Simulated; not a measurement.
PbS, in the lowest of the structures calculated here: Fm-3m (No. 225), cF8, rock salt type; a = 6.008 Å, b = 6.008 Å, c = 6.008 Å, α = 90.00°, β = 90.00°, γ = 90.00°; S 4b (0.500, 0.500, 0.500); Pb 4a (0.000, 0.000, 0.000). Level of theory: PBE (plane waves to 420 eV, PAW, scalar-relativistic). Element references, the lowest calculated here: S (Fddd), Pb (Fm-3m).

### Question
What formation energy of this Fm-3m form of PbS from the elements does PBE give?

### Answer
-0.55 eV/atom.

Static energies, no anion corrections, no zero-point energy. Values are rounded to 0.01 eV/atom. Spin-orbit coupling is missing from these energies, which matters for elements this heavy. The compounds carry no spin polarisation.
